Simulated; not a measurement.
ScF₃ (ReO3 type, space group No. 221) under volume change, the unnamed program at the r²SCAN level (PAW), scaled uniformly.

```
V (Å³/atom)  E − E(relaxed) (meV/atom)  P (GPa)  gap on the k-mesh (eV)
-----------  -------------------------  -------  ----------------------
14.894                            48.2    11.41                    7.54
15.384                            20.2     6.98                    7.36
15.875                             4.8     3.21                    7.18
16.366                             0.0     0.00                    7.01
16.857                             4.3    -2.72                    6.84
17.348                            16.3    -5.05                    6.68
17.839                            34.9    -7.02                    6.52
```

What does a third-order Birch–Murnaghan fit give for V₀, B₀ and B′?

V₀ = 16.37 Å³/atom, B₀ = 98.4 GPa, B′ = 4.4.

How does the gap respond to pressure near equilibrium?

dE_g/d ln V ≈ -5.7 eV, so dE_g/dP = −(dE_g/d ln V)/B₀ ≈ 58 meV/GPa (for the gap sampled on this mesh).

Space group Pm-3m (ReO3 type). The workflow started from an entry of the Crystallography Open Database (COD, 300 K), which files this formula under 4 space groups. Whether it is the stable phase at ambient conditions was not checked. Symmetry was held in the r²SCAN relaxation; whether a distortion lowers the energy is not shown. The run is not spin-polarised.

Potentials: the later of the program's two PAW sets.
